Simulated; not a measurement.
Given:

AlSiCN:
```cif
data_C2Al2N2Si2
_chemical_formula_sum 'Al2 N2 Si2 C2'
_space_group_name_H-M_alt 'P 1'
_space_group_IT_number 1
_cell_length_a 3.12580
_cell_length_b 3.12580
_cell_length_c 9.97259
_cell_angle_alpha 90.000
_cell_angle_beta 90.000
_cell_angle_gamma 120.000
loop_
_space_group_symop_operation_xyz
  'x, y, z'
loop_
_atom_site_label
_atom_site_type_symbol
_atom_site_fract_x
_atom_site_fract_y
_atom_site_fract_z
_atom_site_occupancy
Al1 Al 0.33333 0.66667 0.99583 1
N1 N 0.33333 0.66667 0.19749 1
Al2 Al 0.66667 0.33333 0.23557 1
N2 N 0.66667 0.33333 0.44034 1
Si1 Si 0.33333 0.66667 0.50388 1
C1 C 0.33333 0.66667 0.68499 1
Si2 Si 0.66667 0.33333 0.75763 1
C2 C 0.66667 0.33333 0.93693 1
```

This is the PBEsol-relaxed structure.

### Question
All from PBEsol (plane waves, PAW), unless another level is named. Give the electronic character.

### Answer
metallic (no gap).

### Question
Next, the formation energy from the elements (no fitted shifts)?

### Answer
-0.55 eV/atom.

### Question
Predict the density of states at the Fermi level.

### Answer
0.15 states/eV per atom (mean over ±0.08 eV).

Space group P3m1. The start of the workflow was typed in or built on a structure type; the Crystallography Open Database copy checked does not list it. Its standing as an ambient phase is unchecked. Symmetry was held in the PBEsol relaxation; of distortions, only those at the zone centre were tested. The references are the lowest solids computed at this level, not always the standard phases (solids in place of the gases).

Potentials: the earlier of the program's two PAW sets. The files were generated under PBE; for other functionals the program regenerates the frozen cores, and for LDA and PBEsol the local potential too.
